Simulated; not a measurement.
A run. Input:

Input:
```yaml
crystal:
  lattice:
    - [0.0, 2.5323345511, 2.5323345511]
    - [2.5323345511, 0.0, 2.5323345511]
    - [2.5323345511, 2.5323345511, 0.0]
  atoms:
    - { symbol: Sr, position: [0.5, 0.5, 0.5] }
    - { symbol: O, position: [0.0, 0.0, 0.0] }
kpoints:
  mp_grid: { grid: [9, 9, 9] }
basis: { xc_grid: 2 }
hamiltonian:
  xc: lda
  pseudopotentials: { paw: { folder: ./paw }, kind: paw }
scf:
  occupations: { method: gaussian, width: 0.01 }
relax:
  f_tol: 0.002
  max_steps: 60
  cell: { stress_tol: 0.015 }
output: { eigenvalues: true }
```

Output (shortened):

```
Pseudopotential: Sr, paw, valence charge 10
Pseudopotential: O, paw, valence charge 6
Functional definition: SPW92
Crystal: 2 atoms, lattice volume = 32.478 Å³
Basis set: ecut = 420 eV, 609 PW (Γ), exchange–correlation on 48×48×48 points (8 copies of the dense FFT grid, shifted against one another)
Bands: 12, of which v1, the nominal top of the filled ones, is band 8 counted from 1 (7 counted from 0)
Symmetry: 48 space group operations
Space group: Fm-3m (ITA 225), of the structure as read, at distance tolerance 3.2e-5 Å
k-points: 35 of 729
SCF iter   1: F=—  HF=-4003.393863 eV  |F-HF|=—  |Δ(HF+E_count)|=         —  Δρ=9.56e-2  dr2=2.50e0  ethr=3.10e-3  ⟨swp⟩=9.2  Hψ=3441  notcnv=0
preconditioner: auto → none
SCF iter   2: F=—  HF=-4002.834300 eV  |F-HF|=—  |Δ(HF+E_count)|=   5.60e-1  Δρ=1.53e-2  dr2=6.24e-2  ethr=3.10e-3  ⟨swp⟩=2.9  Hψ=1105  notcnv=0
SCF iter   3: F=—  HF=-4002.844664 eV  |F-HF|=—  |Δ(HF+E_count)|=   1.04e-2  Δρ=6.20e-3  dr2=1.04e-2  ethr=3.90e-4  ⟨swp⟩=3.0  Hψ=768  notcnv=0
SCF iter   4: F=—  HF=-4002.848622 eV  |F-HF|=—  |Δ(HF+E_count)|=   3.96e-3  Δρ=9.10e-4  dr2=3.02e-4  ethr=6.47e-5  ⟨swp⟩=2.0  Hψ=560  notcnv=0
SCF iter   5: F=—  HF=-4002.848645 eV  |F-HF|=—  |Δ(HF+E_count)|=   2.22e-5  Δρ=1.35e-4  dr2=6.27e-6  ethr=1.89e-6  ⟨swp⟩=2.9  Hψ=724  notcnv=0
SCF iter   6: F=—  HF=-4002.848643 eV  |F-HF|=—  |Δ(HF+E_count)|=   1.41e-6  Δρ=3.30e-5  dr2=4.17e-7  ethr=3.92e-8  ⟨swp⟩=2.1  Hψ=551  notcnv=0
SCF iter   7: F=-4002.848643 eV  HF=-4002.848643 eV  |F-HF|=1.09e-8  |Δ(HF+E_count)|=   1.44e-7  Δρ=5.87e-6  dr2=1.32e-8  ethr=6.25e-10  ⟨swp⟩=6.2  Hψ=2228  notcnv=0
SCF 1 converged in 7 iterations: F = -4002.848643 eV  dr2 = 1.32e-8
relax step   1: F+E_penalty+E_count = -4002.84864306 eV  Δ(F+E_penalty+E_count) = +0.000e0 eV  max|allowed force component| = 0.0 eV/Å  Δτ_max = 0.0000 Å  P = -0.003 GPa  Ω = 32.478 Å³  (7 SCF iters, dr2 threshold 1.00e-7 eV, accepted)
Crystal: 2 atoms, lattice volume = 32.478 Å³
iter 1 solved again at ethr=1.53e-6 eV; its pass at ethr=3.10e-3 eV (dr2=2.45e-4 eV) is discarded
SCF iter   1: F=—  HF=-4002.848639 eV  |F-HF|=—  |Δ(HF+E_count)|=         —  Δρ=5.89e-6  dr2=9.24e-9  ethr=1.53e-6  ⟨swp⟩=3.1  Hψ=4818  notcnv=0
preconditioner: auto → none
SCF iter   2: F=—  HF=-4002.848643 eV  |F-HF|=—  |Δ(HF+E_count)|=   3.84e-6  Δρ=2.50e-6  dr2=2.36e-9  ethr=5.77e-11  ⟨swp⟩=4.0  Hψ=1048  notcnv=0
SCF iter   3: F=—  HF=-4002.848643 eV  |F-HF|=—  |Δ(HF+E_count)|=  6.65e-10  Δρ=1.51e-6  dr2=6.47e-10  ethr=1.47e-11  ⟨swp⟩=2.0  Hψ=696  notcnv=0
SCF iter   4: F=—  HF=-4002.848643 eV  |F-HF|=—  |Δ(HF+E_count)|=  2.01e-10  Δρ=4.93e-7  dr2=5.60e-11  ethr=4.04e-12  ⟨swp⟩=2.2  Hψ=708  notcnv=0
iter 5 did not close the SCF: its close was put off for the readings that it lacked (scf_convergence_deferred on its scf_iter line)
SCF iter   5: F=-4002.848643 eV  HF=-4002.848643 eV  |F-HF|=9.09e-13  |Δ(HF+E_count)|=  2.00e-11  Δρ=7.07e-8  dr2=1.18e-12  ethr=1.00e-12  ⟨swp⟩=1.6  Hψ=525  notcnv=0
SCF iter   6: F=-4002.848643 eV  HF=-4002.848643 eV  |F-HF|=9.09e-13  |Δ(HF+E_count)|=  9.09e-13  Δρ=1.37e-8  dr2=2.58e-14  ethr=1.00e-12  ⟨swp⟩=5.0  Hψ=1863  notcnv=0
SCF 2 converged in 6 iterations: F = -4002.848643 eV  dr2 = 2.58e-14
relax step   2: F+E_penalty+E_count = -4002.84864307 eV  Δ(F+E_penalty+E_count) = -5.944e-9 eV  max|allowed force component| = 0.0 eV/Å  Δτ_max = 0.0000 Å  P = -0.003 GPa  Ω = 32.478 Å³  stress off target by 2.84e-3 GPa  SCF on the basis re-selected at this …
basis re-selected at this cell: Δ(F+E_penalty+E_count) = -5.944e-9 eV, ΔP =  0.000 GPa vs the last step
the relaxation is at rest under the 48 symmetry operations that the run kept from its start: a minimum is not shown …
SCF converged after 6 iterations
Free energy (F): -4002.848643 eV
Harris-Foulkes:  -4002.848643 eV  (|F-HF|=9.09e-13)
Internal energy: -4002.848643 eV  (E = F + TS)
E sigma→0 (E₀):  -4002.848643 eV
Fermi energy:    9.647863 eV
--- Per-component energies (eV) ---
  E_band       = -52.912529
  E_kinetic    = 404.340103
  E_local      = -862.209459  (includes V_loc(G=0)·N_el)
  E_nonlocal   = 291.777151
  E_hartree    = 225.516113
  E_xc         = -246.443392
  E_vxc        = -249.298822  (∫ρ·V_xc dr)
  E_paw        = -2743.911558  (= ΣΔE_a)
  E_vpaw       = -88.554502  (= ΣTr[D̂ρ^β])
  E_aug_tail   = 0.000774  (compensation charges beyond the density's cutoff)
  E_ewald      = -1072.309432
  E_core_change = 0.391056  (= ΣΔE_core)
  E_smearing   =  0.000000  (= −TS)
  E_closure    = 0.000000  (closes the sum)
  Σ components = -4002.848643   (vs F -4002.848643, Δ=0.00e0)
  [band-id]    e_kinetic+e_local+e_nonlocal+2·e_hartree+e_vxc+e_vpaw+e_augmentation_tail = -52.912529   (vs E_band -52.912529, Δ=1.99e-7)
--- Forces (eV/Å), atoms counted from 1 ---
  atom   1  Sr     0.00000000     0.00000000     0.00000000
  atom   2  O      0.00000000     0.00000000     0.00000000
  max |Σ_I F_I| component: 0.0 eV/Å
--- Stress (GPa, compression-positive) ---
       -0.002844       0.000000       0.000000
        0.000000      -0.002844       0.000000
        0.000000       0.000000      -0.002844
  P = ⅓ Tr σ = -0.0028 GPa (-0.028 kbar)
--- Band table (eV; the first three rows and the last of 35) ---
  k-point 0: bands = ["-23.8915", "-6.7484", "-5.4911", "-5.4911", "-5.4911", "8.0559", "8.0559", "8.0559", "12.1971", "14.3208", "14.3208", "14.3208"]
  k-point 1: bands = ["-23.8714", "-7.0805", "-5.5023", "-5.5023", "-5.2063", "7.6638", "7.8839", "7.8839", "12.7835", "14.1691", "14.5772", "14.5772"]
  k-point 2: bands = ["-23.8201", "-7.6516", "-5.5303", "-5.5303", "-4.7554", "6.8923", "7.4909", "7.4909", "14.0272", "14.1467", "15.2945", "15.2945"]
  k-point 34: bands = ["-23.6670", "-7.5907", "-6.2384", "-6.2289", "-4.8648", "6.8444", "7.5705", "7.6981", "13.6265", "14.7092", "17.1203", "19.3516"]
--- Relaxed structure (1 steps of the walk, 1 accepted, 1 SCFs on fresh bases) ---
  F+E_penalty+E_count = -4002.84864307 eV   max|allowed force component| = 0.0 eV/Å   (the final SCF, on the basis selected at the relaxed cell)
  cell:  # Å, volume = 32.4783 Å³
    - [0.0, 2.5323345511, 2.5323345511]
    - [2.5323345511, 0.0, 2.5323345511]
    - [2.5323345511, 2.5323345511, 0.0]
  atoms:
    - { symbol: Sr, position: [0.5, 0.5, 0.5] }
    - { symbol: O, position: [0.0, 0.0, 0.0] }
```

Cost: very roughly 1.6 core-seconds on shared cores.

Symmetry was held in the LDA relaxation. Scalar-relativistic: spin–orbit coupling is off unless named, which matters more the heavier the elements.

Potentials: the earlier of the program's two PAW sets. The files were generated under PBE; for other functionals the program regenerates the frozen cores, and for LDA and PBEsol the local potential too.

The program is a plane-wave DFT code.
